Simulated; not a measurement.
GaNi3C:
```
GaNi3C
1.0
    3.74649     0.00000     0.00000
    0.00000     3.74649     0.00000
    0.00000     0.00000     3.74649
Ga C Ni
1 1 3
Cartesian
  0.00000   0.00000   0.00000
  1.87325   1.87325   1.87325
  0.00000   1.87325   1.87325
  1.87325   1.87325   0.00000
  1.87325   0.00000   1.87325
```

Relaxed with r²SCAN. Special points in fractions of this cell's reciprocal vectors: Γ (0.000, 0.000, 0.000); X (0.000, 0.500, 0.000); M (0.500, 0.500, 0.000); R (0.500, 0.500, 0.500).

Task: List the band energies nearest the Fermi level at these points for plane-wave PAW r²SCAN with spin–orbit coupling.

Result: In eV from the Fermi level; about four levels below and three above (degenerate sets whole), none deeper than 8.9 eV; points with the same levels are listed once.

```csv
k,below,above
Γ,-0.99 -0.99 -0.99 -0.99 -0.79 -0.79,1.96 1.96 3.00 3.00
X,-1.03 -1.03 -0.05 -0.05,0.00 0.00 2.02 2.02
M,-0.54 -0.54 -0.44 -0.44,1.20 1.20 4.86 4.86
R,-0.97 -0.97 -0.97 -0.97,0.94 0.94 1.21 1.21 1.21 1.21
```

Space group Pm-3m (anti-perovskite). The cell is a constructed one: a structure type filled with these elements; the Crystallography Open Database copy checked does not list it. Whether it is the stable phase at ambient conditions was not checked. The r²SCAN relaxation kept the symmetry of its start; whether a distortion lowers the energy is not shown. The workflow began spin-polarised and lost its moments.

Potentials: the earlier of the program's two PAW sets. The files were generated under PBE; for other functionals the program regenerates the frozen cores, and for LDA and PBEsol the local potential too.
